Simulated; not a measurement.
MgSe:
```xyz
2
Lattice="0.0000 2.9975 2.9975 2.9975 0.0000 2.9975 2.9975 2.9975 0.0000" Properties=species:S:1:pos:R:3 pbc="T T T"
Se     4.4963     4.4963     4.4963
Mg     0.0000     0.0000     0.0000
```

x, y and z are the axes in which the lattice vectors are written.

### Question
Give the high-frequency dielectric tensor and the Born effective charge tensors of the independent atoms from DFPT, PBE (plane waves, PAW).

### Answer

ε∞:
```
4.67  0.00  0.00
0.00  4.67  0.00
0.00  0.00  4.67
```
Z* of atom 1 (Se), rows: field, columns: displacement, in e:
```
-1.91   0.00   0.00
 0.00  -1.91   0.00
 0.00   0.00  -1.91
```
Z* of atom 2 (Mg), rows: field, columns: displacement, in e:
```
1.91  0.00  0.00
0.00  1.91  0.00
0.00  0.00  1.91
```

Static charges for comparison (Bader): Se1 -1.60, Mg2 +1.60 e. Born charges measure polarisation by displacement and can exceed these by far.

Space group F-43m (zinc blende). A made-up cell: these elements were put on the sites of a structure type; the Crystallography Open Database copy checked does not list it. COD files the formula under space group No. 225, so this cell is another polymorph or a model. Whether it is the stable phase at ambient conditions was not checked. The PBE relaxation kept the symmetry of its start; phonons on a q-mesh show no instability. Spin–orbit coupling is left out wherever it is not named.

Potentials: the later of the program's two PAW sets.
